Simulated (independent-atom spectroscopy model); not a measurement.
## Nd₂Fe₁₂P₇: photoelectron survey

Material: Nd₂Fe₁₂P₇, density 7.256 g/cm³ (from a DFT-relaxed cell). Simulated without chemical shifts from Dirac-Slater cross sections, dipole angular factors and TPP-2M paths; analyser transmission is flat. The TPP-2M gap parameter is set to 0, which shortens the paths if the solid is an insulator. The tabulated P 2p energy lies about 5 eV above that of elemental phosphorus, near the values of phosphates. Listed are full shells bound by more than 14 eV, with kinetic energy above 150 eV and area above 1 % of the strongest (a doublet is listed only if both partners pass the cuts on binding and kinetic energy, and then whole if its stronger partner passes 1 %); Auger lines and the 2s levels of N, O and F are left out, and shallow levels are bands in real solids.

Conditions: photon energy 1253.6 eV, 54.7° between source and analyser.

| binding energy (eV) | assignment | relative intensity |
| --- | --- | --- |
| 16.2 | P 3s | 1.0 |
| 21.1 | Nd 5p | 1.7 |
| 52.7 | Fe 3p | 27.1 |
| 91.3 | Fe 3s | 10.7 |
| 120.5 | Nd 4d | 20.1 |
| 135.3 | P 2p3/2 | 8.0 |
| 136.2 | P 2p1/2 | 4.1 |
| 189.3 | P 2s | 9.8 |
| 224.6 | Nd 4p3/2 | 7.0 |
| 243.3 | Nd 4p1/2 | 3.2 |
| 319.2 | Nd 4s | 2.6 |
| 706.8 | Fe 2p3/2 | 100.0 |
| 719.9 | Fe 2p1/2 | 50.7 |
| 844.6 | Fe 2s | 30.3 |
| 980.4 | Nd 3d5/2 | 34.8 |
| 1003.3 | Nd 3d3/2 | 22.7 |

Question: How do the shares of the listed intensity compare with the atomic fractions?

Answer: Fe: 65.6 % of the intensity, 57.1 % of the atoms; Nd: 27.6 % of the intensity, 9.5 % of the atoms; P: 6.8 % of the intensity, 33.3 % of the atoms. Subshell cross sections and mean free paths differ from peak to peak.
